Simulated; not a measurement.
AlV₂C in space group P6_3/mmc (No. 194; Al on 2c, V on 4f, C on 2a) at seven volumes, PBEsol (plane waves, PAW), shape and atoms relaxed at each. One row is withheld.

```tsv
V (Å³/atom)	P (GPa)
10.632	?
10.983	13.17
11.333	6.06
11.684	0.01
12.034	-5.12
12.385	-9.49
12.735	-13.18
```

Task: Fit the shown pressures and predict the withheld one.

Result: P = (3/2)B₀(x^(7/2) − x^(5/2))[1 + (3/4)(B′ − 4)(x − 1)] with x = (V₀/V)^(2/3). Least squares on the six rows gives V₀ = 11.684 Å³/atom, B₀ = 185 GPa, B′ = 4.45. At V = 10.632, x = 1.0649 and P = 21.55 GPa. The run itself gave 21.46 GPa.

Symmetry was held in the PBEsol relaxation; of distortions, only those at the zone centre were tested. No spin polarisation was allowed.

Potentials: the earlier of the program's two PAW sets. The files were generated under PBE; for other functionals the program regenerates the frozen cores, and for LDA and PBEsol the local potential too.
